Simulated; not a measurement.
NaCl (rock salt, Fm-3m) at seven volumes, the unnamed program at the PBEsol level (PAW), scaled uniformly. One row is withheld.

| V (Å³/atom) | P (GPa) | gap on the k-mesh (eV) |
|---|---|---|
| 19.997 | 3.05 | 5.39 |
| 20.656 | 1.85 | 5.26 |
| 21.315 | 0.85 | 5.13 |
| 21.975 | 0.00 | 5.01 |
| 22.634 | -0.71 | 4.90 |
| 23.293 | -1.31 | 4.80 |
| 23.952 | ? | ? |

**Question.** Fit the shown pressures and predict the withheld one.

**Answer.** P = (3/2)B₀(x^(7/2) − x^(5/2))[1 + (3/4)(B′ − 4)(x − 1)] with x = (V₀/V)^(2/3). Least squares on the six rows gives V₀ = 21.976 Å³/atom, B₀ = 25.8 GPa, B′ = 4.74. At V = 23.952, x = 0.9442 and P = -1.81 GPa. The run itself gave -1.82 GPa.

**Question.** Do the same for the gap.

**Answer.** A parabola in y = ln(V/V₀) gives E_g = 5.01 + (-3.8)y + (2)y² eV; at y = 0.0861 that is 4.70 eV. The run gave 4.71 eV.

The PBEsol relaxation kept the symmetry of its start; phonons on a q-mesh show no instability.

Potentials: the earlier of the program's two PAW sets. The files were generated under PBE; for other functionals the program regenerates the frozen cores, and for LDA and PBEsol the local potential too.
